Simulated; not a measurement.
**How settings move the G0W0 gap of Mg₂TeS (ordering on zincblende)**

Mg₂TeS as one 4-atom ordering (P-4m2) on the zincblende lattice, relaxed with r2SCAN; one-shot G0W0 without spin-orbit coupling. (Calculated; spin-unpolarised; the phase may be known or hypothetical.)

```yaml
crystal:
  lattice:
    - [4.29968, 0.00000, 0.00000]
    - [0.00000, 4.29968, 0.00000]
    - [0.00000, 0.00000, 6.00792]
  atoms:
    - { symbol: S, position: [0.00000, 0.00000, 0.00000] }
    - { symbol: Mg, position: [0.00000, 0.50000, 0.78554] }
    - { symbol: Te, position: [0.50000, 0.50000, 0.50000] }
    - { symbol: Mg, position: [0.50000, 0.00000, 0.21446] }
```

Gaps are read over the mesh points alone. G0W0 here is at a finite number of bands, screening cutoff and k mesh, not at the basis limit.

| start | potentials | frequency model | mesh | empty bands | screening cutoff (eV) | Kohn-Sham gap (eV) | G0W0 gap (eV) | rough cost |
| --- | --- | --- | --- | --- | --- | --- | --- | --- |
| PBE | PAW | contour deformation | 4×4×2 | 180 | 80 | 1.71 | 2.85 | 80 core-seconds |
| PBE | PAW | contour deformation | 4×4×2 | 417 | 140 | 1.71 | 2.96 | 8 core-minutes |
| PBE | PAW | contour deformation | 4×4×2 | 767 | 210 | 1.71 | 3.00 | 29 core-minutes |
| HSE06 | PAW | contour deformation | 4×4×2 | 417 | 140 | 2.51 | 3.38 | 14 core-minutes |
| LDA | PAW | contour deformation | 4×4×2 | 417 | 140 | 1.52 | 2.81 | 7 core-minutes |
| r2SCAN | PAW | contour deformation | 4×4×2 | 417 | 140 | 2.19 | 3.25 | 9 core-minutes |
| PBE | PAW | Godby-Needs pole | 4×4×2 | 417 | 140 | 1.71 | 2.94 | 8 core-minutes |
| PBE | PAW | contour deformation | 4×4×4 | 180 | 80 | 1.71 | 2.88 | 3 core-minutes |
| PBE | norm-conserving | contour deformation | 4×4×2 | 417 | 140 | 1.71 | 2.93 | 14 core-minutes |

G0W0 moves the gap on the mesh from 1.71 eV (PBE) to 3.00 eV (R to Γ). Renormalisation factors Z lie between 0.75 and 0.80.

Raising bands and cutoff together moves the gap by +0.11 eV (80 to 140 eV), then +0.04 eV (140 to 210 eV); the last step is still large, so the basis limit isn't reached. Starting from HSE06 (2.51 eV against PBE's 1.71 eV) gives 3.38 eV, +0.42 eV from G0W0@PBE at the same screening cutoff. Starting from LDA (1.52 eV against PBE's 1.71 eV) gives 2.81 eV, -0.15 eV from G0W0@PBE at the same screening cutoff. Starting from r2SCAN (2.19 eV against PBE's 1.71 eV) gives 3.25 eV, +0.29 eV from G0W0@PBE at the same screening cutoff. The Godby-Needs plasmon pole differs from contour deformation by -0.02 eV. A 4×4×4 mesh in place of 4×4×2 changes the opening over PBE by +0.02 eV (the gap on the mesh by +0.03 eV). Norm-conserving potentials (wave cutoff 1143 eV against 420 eV) shift the quasiparticle gap by -0.03 eV and the PBE gap by 0.00 eV. r2SCAN runs take a wave cutoff of 500 eV.

Hardware used for the timed runs behind this: 2 threads of Arm Neoverse V2. The hosts were shared, and the program was a development build.
